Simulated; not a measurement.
## What settings do to one calculation: Na started in the widest void in rocksalt SrO, 17 atoms, charge 0

unnamed code (PAW, plane waves), atoms fixed. The base input:

```yaml
crystal:
  lattice:
    - [0.000000, 5.122747, 5.122747]
    - [5.122747, 0.000000, 5.122747]
    - [5.122747, 5.122747, 0.000000]
  atoms:
    - { symbol: O, position: [0.747074, 0.249188, 0.254114] }
    - { symbol: O, position: [0.249506, 0.747283, 0.751040], spin: 0.111 }
    - { symbol: O, position: [0.252376, 0.742095, 0.251671] }
    - { symbol: O, position: [0.754015, 0.250021, 0.748877], spin: 0.111 }
    - { symbol: O, position: [0.250141, 0.245712, 0.749052] }
    - { symbol: O, position: [0.756043, 0.752682, 0.243798], spin: 0.111 }
    - { symbol: O, position: [0.251318, 0.250700, 0.243756] }
    - { symbol: O, position: [0.747994, 0.750868, 0.747952], spin: 0.111 }
    - { symbol: Sr, position: [0.000722, 0.001595, 0.001802] }
    - { symbol: Sr, position: [0.496200, 0.501618, 0.505154], spin: 0.111 }
    - { symbol: Sr, position: [0.001846, 0.998838, 0.500936] }
    - { symbol: Sr, position: [0.505328, 0.497140, 0.004140], spin: 0.111 }
    - { symbol: Sr, position: [0.004020, 0.493572, 0.005343] }
    - { symbol: Sr, position: [0.496832, 0.001476, 0.499580], spin: 0.111 }
    - { symbol: Sr, position: [0.497105, 0.998441, 0.000868] }
    - { symbol: Sr, position: [0.000781, 0.503581, 0.497832], spin: 0.111 }
    - { symbol: Na, position: [0.620490, 0.625949, 0.631956], spin: 0.111 }
kpoints:
  mp_grid: { grid: [2, 2, 2], shift: [0.5, 0.5, 0.5] }
hamiltonian:
  xc: pbesol
magnetization:
  spin_polarized: true
scf:
  occupations: { method: fermi_dirac, width: 0.01 }
output:
  forces: true
  eigenvalues: true
  stress: true
  populations: true
```

Command:

```sh
dft run in.yaml --threads 7 --pin off --max-ram 13300MiB --runs-dir r --events-out ev --progress --plain
```

It converged in 13 iterations and 5.5 s of wall time on 7 threads of a Neoverse-V2 processor, on a host shared with other runs; peak host memory 1.2 GiB; largest force component 2.70 eV/Å, pressure 5.24 GPa. The cutoff was the default, 420 eV. The base isn't a converged reference: it has few k points, and its atoms are unrelaxed. Each run below changes the keys shown and caps the iterations.

| run | changed | ending | iterations | free energy less the base (meV per atom) | rms change of forces (eV/Å) | change of pressure (GPa) | wall time (s, shared host) |
| --- | --- | --- | --- | --- | --- | --- | --- |
| 1 | accuracy low (cutoff and grids as in the base), max_iter 70 | converged | 13 | 0.0 | 0.000 | 0.00 | 4.5 CPU |
| 2 | accuracy high, max_iter 90, k points a 2×2×1 mesh centred on Γ | converged | 14 | -22.2 | 0.018 | -0.47 | 2.7 CPU |
| 3 | mixing algorithm broyden, max_iter 100 | converged | 14 | 0.0 | 0.000 | 0.00 | 5.1 CPU |
| 4 | mixing algorithm anderson, xc r2scan, max_iter 60 | converged | 16 | other zero | 0.064 | 2.34 | 20 CPU |
| 5 | xc_grid 3 (2 is the default), width 1.0 eV, max_iter 90 | converged | 16 | -241.1 | 0.045 | 3.20 | 8.2 CPU |
| 6 | ecutwfc 300 eV, max_iter 70 | converged | 14 | 211.7 | 0.008 | -0.24 | 3.4 CPU |
| 7 | xc_grid 1 (2 is the default), max_iter 70 | converged | 13 | 0.0 | 0.001 | 0.00 | 4.5 CPU |
| 8 | mixing algorithm anderson, max_iter 100 | converged | 14 | 0.0 | 0.000 | 0.00 | 5.1 CPU |

«Other zero»: another functional, charge or dispersion term moves the zero of energy, so the difference says nothing of accuracy.

Task: Which changes leave the result alone, and which of the same physical model moves the forces most?

Result: The forces move by under 0.002 eV/Å in runs 1, 3, 7, 8. Run 5 (xc_grid 3 (2 is the default), width 1.0 eV, max_iter 90) moves them most among the runs with the same functional, charge and dispersion term, by 0.045 eV/Å.
